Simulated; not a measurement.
**MgTi₂Tl₂P₂S₁₀, one structure, two calculations**

Cell: a Materials Project structure (computed, not necessarily an observed phase), taken as it stands.

Space group P-1 (No. 2); a = 6.5324, b = 7.1998, c = 9.7425 Å, α = 110.19°, β = 98.13°, γ = 90.29°.

```csv
site,Wyckoff,site symmetry,x,y,z
Mg,1a,-1,0.0000,0.0000,0.0000
Ti,2i,1,0.5010,0.2917,0.0025
Tl,2i,1,0.7046,0.7105,0.4341
P,2i,1,0.2803,0.8793,0.7387
S8,2i,1,0.1533,0.6948,0.8356
S9,2i,1,0.3564,0.5682,0.1486
S10,2i,1,0.4085,0.0790,0.1685
S12,2i,1,0.1542,0.1530,0.8353
S13,2i,1,0.7651,0.2220,0.4813
```

One atom of each set is listed.

First run. Computed with an electronic-structure code: DFT, PBE, plane waves and PAW, scalar-relativistic, collinear spin, 420 eV cutoff, Γ-centred 5×4×3 k-points, Fermi–Dirac smearing 0.02 eV. Start moments as typed (μB): 1 on each Ti, none on the rest.

```tsv
site	V_zz (10²¹ V/m²)	η	m (μB)
Mg	2.97	0.20	0.01
Ti	-5.51	0.72	0.67
Tl	-8.45	0.71	0.00
P	-3.00	0.27	0.01
S8	16.26	0.06	0.00
S9	6.25	0.20	-0.02
S10	16.74	0.11	0.00
S12	16.08	0.06	0.00
S13	17.30	0.03	0.01
```

Second run. The same atoms and settings, except that the mesh is 5×5×4 and the Fermi–Dirac smearing is 0.05 eV.

Problem. What does the second run give?

Solution. 

```tsv
site	V_zz	η	change of V_zz	m (μB)
Mg	2.96	0.20	-0.01	0.01
Ti	-5.28	0.80	+0.23	0.66
Tl	-8.39	0.72	+0.06	0.00
P	-3.02	0.26	-0.02	0.02
S8	16.15	0.06	-0.11	0.00
S9	6.15	0.21	-0.10	-0.02
S10	16.66	0.12	-0.08	0.00
S12	15.96	0.06	-0.12	0.00
S13	17.25	0.03	-0.05	0.01
```

The largest change of V_zz is on Ti, from -5.51 to -5.28. In per cent, |V_zz| changes by 0 on Mg, -4 on Ti, -1 on Tl, +1 on P, -2 to 0 on S (all sites that start above 2).

Spin–orbit coupling is left out, which by the program's warning shifts gradients at and beside heavy atoms such as Tl by some per cent, and by up to a factor of two. Semilocal functionals can leave a metal where correlation in the d or f shell opens a gap in the real compound, and that would change the values at and beside Ti. All moments are parallel here, as the start or the cell imposes; many such compounds order antiparallel, where fields and spin densities carried over to other atoms largely cancel. The magnetic order is the one that the run reached from its start moments, not necessarily the measured one (the real compound may not order at all).

Time and hardware: of two timed runs behind this (inputs of 17 atoms), the shorter took 6.8 min of wall time and the longer 11 min, on 2 threads of Intel Xeon at 2.5 GHz (Skylake/Cascade Lake). Launch command: `dft run input.yaml --threads 2 --pin off --max-ram 5120MiB --backend cpu --events-out ev --progress --plain --runs-dir out`. The hosts were shared, and the program was a development build.
